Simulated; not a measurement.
PbSe:
```
CELL_PARAMETERS angstrom
      0.00000     3.06690     3.06690
      3.06690     0.00000     3.06690
      3.06690     3.06690     0.00000
ATOMIC_POSITIONS crystal
  Pb 0.00000 0.00000 0.00000
  Se 0.50000 0.50000 0.50000
```

Relaxed with PBE+D3(BJ). Special points in fractions of this cell's reciprocal vectors: Γ (0.000, 0.000, 0.000); X (0.500, 0.000, 0.500); U (0.625, 0.250, 0.625); K (0.375, 0.375, 0.750); L (0.500, 0.500, 0.500); W (0.500, 0.250, 0.750).

Q: List the band energies nearest the valence-band maximum at these points for the unnamed program at the PBE+D3(BJ) with spin–orbit coupling level (PAW).

A: In eV from the valence-band maximum; about four levels below and three above (degenerate sets whole), none deeper than 8.9 eV; points with the same levels are listed once.

| k | below | above |
|---|---|---|
| Γ | -1.54 -1.54 -1.54 -1.54 | 3.22 3.22 5.58 5.58 5.58 5.58 |
| X | -3.33 -3.33 -2.85 -2.85 | 3.93 3.93 4.69 4.69 |
| U | -2.70 -2.70 -2.14 -2.14 | 3.14 3.14 4.27 4.27 |
| L | -1.23 -1.23 0.00 0.00 | 0.18 0.18 1.57 1.57 |
| W | -3.97 -3.97 -0.65 -0.65 | 1.84 1.84 5.00 5.00 |

Space group Fm-3m (rock salt). The PBE+D3(BJ) relaxation kept the symmetry of its start; of distortions, only those at the zone centre were tested. The volume moved by -18 % from the start of the relaxation.

Potentials: the later of the program's two PAW sets.
